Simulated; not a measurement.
The cell whose phonons are given is a generated cell of NbAs: the first start was made by placing the elements on the sites of a structure type, and the end was not matched to a known phase here, so it may be hypothetical.

Phonons of a relaxed structure of NbAs by density-functional perturbation theory (low response-accuracy setting, no LO–TO term) at Γ and zone-boundary points with q components 0 or ½ of the primitive reciprocal vectors. Level of theory: PBEsol (plane waves to 420 eV, PAW, scalar-relativistic). Γ-centred k-mesh 18×18×18, Fermi–Dirac smearing 0.05 eV. The values are rounded to 5 cm⁻¹; in metals and narrow-gap cells they move by 10 % and more with mesh and smearing.

```
CELL_PARAMETERS angstrom
     -1.81636     1.81636     5.16909
      1.81636    -1.81636     5.16909
      1.81636     1.81636    -5.16909
ATOMIC_POSITIONS crystal
  Nb 0.75000 0.25000 0.50000
  Nb 0.00000 0.00000 0.00000
  As 0.50000 0.50000 0.00000
  As 0.25000 0.75000 0.50000
```

Space group I4₁/amd (No. 141), AFLOW prototype AB_tI8_141_a_b ("40", as in NbP).

### Question
Is this structure dynamically stable at those wavevectors?

### Answer
It is dynamically unstable: imaginary modes at Γ (195i cm⁻¹), N (½, 0, 0) (120i cm⁻¹), X (½, ½, 0) (115i cm⁻¹), M (½, ½, ½) (80i cm⁻¹).

### Question
Give the phonon wavenumbers.

### Answer
| q | wavenumbers (cm⁻¹; i marks imaginary) |
|---|---|
| Γ | 195i, 30i (×2), 0 (×3), 75, 145, 270 (×2), 275 (×2) |
| N (½, 0, 0) | 120i, 55, 65, 75, 150 (×2), 160, 165, 205, 215, 245, 250 |
| X (½, ½, 0) | 115i (×2), 25 (×2), 65 (×2), 115 (×2), 280 (×4) |
| M (½, ½, ½) | 80i (×2), 35i (×2), 70 (×2), 115 (×2), 265 (×4) |

No spin polarisation in the result.
